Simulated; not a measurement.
**What DFT gives for Mg$_{3}$Au**

```
CELL_PARAMETERS angstrom
4.55335 0.05730 -0.15399
-2.22705 4.06142 0.21935
-0.28076 0.29970 8.52595
ATOMIC_POSITIONS crystal
Mg 0.34213 0.68805 0.57842
Mg 0.67443 0.35751 0.07936
Mg 0.33548 0.67480 0.91411
Mg 0.67941 0.33422 0.42124
Au 0.00646 0.01268 0.24258
Au 0.97410 0.01288 0.74796
Mg 0.33890 0.65905 0.25993
Mg 0.68042 0.33131 0.74679
```

Method: PBE, no spin polarisation; PAW, plane waves to 420 eV, 5×5×2 (shifted by 0, 0.5, 0 steps) mesh, fermi-dirac occupations (width 0.1 eV), atoms fixed.

(1) What happens at the Fermi level?

(2) Describe some of the short contacts.

(3) Where is the largest force?

(4) Is the cell too large or too small?

(5) Is it stable against the elements?

Origin: a strained cell with displaced atoms, so it need not be a known compound. Caveats: the k mesh is coarse if the cell is a metal; atoms or cell far from equilibrium.

## Answers

(1) It is a metal, with about 3.2 states/eV a cell as the mean within 0.25 eV of the Fermi level.

(2) Au–Mg at 2.41 Å: least valence density 0.29 e/Å³ and ELF 0.11 there. Mg–Mg at 2.73 Å: least valence density 0.14 e/Å³ and ELF 0.33 there. Both are smooth PAW fields, read partly inside the augmentation spheres.

(3) The largest is on Mg8: 1.67 eV/Å, components (-1.46, 0.78, 0.24). It makes 173° with the line to a nearest neighbour, Au6 at 2.41 Å, pointing away from it.

(4) The pressure is 5.5 GPa (compression positive), so with the atoms held at these fractions the cell would first expand; the forces are large, so a full relaxation may end otherwise. The principal stresses 1.3, 5.7, 9.6 GPa differ, so its shape would change too.

(5) -0.11 eV an atom against the elements' usual phases (free molecules for gases, crystals otherwise, with no correction for O₂ or N₂), so it is bound against them; other compounds may still compete. Relaxing would lower it.

Time and hardware: the run behind this (8 atoms in its input) took 26 s (wall time) on 2 threads (processor not recorded). The program was a development build.
